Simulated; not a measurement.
Mg2TeS, ordered on the rocksalt lattice (R-3m) with 4 atoms a cell, relaxed with r2SCAN: 8 runs in a PAW code, each a construction of maximally localised Wannier functions. It is trigonal, R-3m (No. 166); conventional cell a = 3.948 Å, c = 19.403 Å, 21.83 Å³ an atom. Around S lie 6 Mg at 2.70 Å; around Te lie 6 Mg at 2.90 Å; around Mg lie 3 S at 2.70 Å and 3 Te at 2.90 Å. No spin polarisation and no zero-point or thermal motion; the cell was built from a prototype and may be hypothetical.

```xyz
4
Lattice="1.9741 1.1398 6.4677 -1.9741 1.1398 6.4677 0.0000 -2.2795 6.4677" Properties=species:S:1:pos:R:3 pbc="T T T"
S     1.9741    1.1398    6.4677
Te    0.0000    0.0000    9.7015
Mg    0.0000    0.0000    5.0186
Mg    0.0000    0.0000   14.3844
```

Windows count from the top of the filled bands; a dash means that no such window was set (without an outer window there is no disentanglement). Rows marked drawn have settings drawn at random (some not listed).

```csv
functional,SCF mesh,trial orbitals,functions,mesh,window (eV),frozen (eV),settings,Ω total (Å²),Ω invariant (Å²),largest spread (Å²),least projectability,"interpolation miss of the model's filled bands (eV, to the nearest computed level)"
PBE,6×6×6,"S s, S p, Te s, Te p",8,6×6×6,–,–,chosen,15.60,12.85,2.32,0.89,0.064
PBE,6×6×6,"S s, S p, Te s, Te p",8,4×4×4,–,–,chosen,14.48,11.77,2.19,0.89,0.194
PBE,6×6×6,"S s, S p, Te s, Te p",8,8×8×8,–,–,chosen,16.06,13.32,2.38,0.89,0.024
PBE,6×6×6,"S p, Te p",6,6×6×6,–,–,chosen,15.71,15.51,3.15,0.80,0.061
r2SCAN,6×6×6,"S s, S p, Te s, Te p",8,6×6×6,–,–,chosen,14.87,12.15,2.19,0.91,0.045
r2SCAN,6×6×6,"S p, Te p",6,6×6×6,–,–,chosen,15.00,14.85,2.99,0.81,0.043
HSE06,6×6×6,"S s, S p, Te s, Te p",8,6×6×6,–,–,chosen,15.01,12.28,2.22,0.91,–
PBE,6×6×6,"S s, S p, Te s, Te p (loose tolerance)",8,6×6×6,–,–,drawn,15.60,12.85,2.32,0.89,0.064
```

A dash in the last column means that the miss wasn't evaluated.

For S s, S p, Te s, Te p with PBE the spread goes 14.48 Å² (4×4×4), 15.60 Å² (6×6×6), 16.06 Å² (8×8×8).

Spin-orbit coupling is left out, which matters wherever the heavy atoms make up the band edges.

Run times: 8 timed runs behind this (inputs of 4 atoms) took 2.9 s to 7.7 min of wall time each (median 5.4 s), on 4 threads of Arm Neoverse V1. Launch command: `dft run input.yaml --threads 4 --pin off --max-ram 3686MiB --backend cpu --events-out ev --progress --plain --runs-dir out`. The hosts were shared, so the times are rough. The program was a development build.
